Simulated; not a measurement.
A starting guess for CuCl:

```
CELL_PARAMETERS angstrom
      0.00000     2.71010     2.71010
      2.71010     0.00000     2.71010
      2.71010     2.71010     0.00000
ATOMIC_POSITIONS crystal
  Cu 0.00000 0.00000 0.00000
  Cl 0.75000 0.75000 0.75000
```

What pressure does the unnamed program at the LDA level (PAW) find here?

-6.6 GPa.

Cell and atoms are relaxed under the start's symmetry. What changes?

The volume shrinks by 11.3 % and the energy changes by -53 meV/atom; space group F-43m. Structure at the end of this first relaxation, on an 8×8×8 k-mesh:
```
CELL_PARAMETERS angstrom
      0.00000     2.60387     2.60387
      2.60387     0.00000     2.60387
      2.60387     2.60387     0.00000
ATOMIC_POSITIONS crystal
  Cu 0.00000 0.00000 0.00000
  Cl 0.75000 0.75000 0.75000
```

The LDA relaxation kept the symmetry of its start. No spin polarisation was allowed.

Potentials: the earlier of the program's two PAW sets. The files were generated under PBE; for other functionals the program regenerates the frozen cores, and for LDA and PBEsol the local potential too.
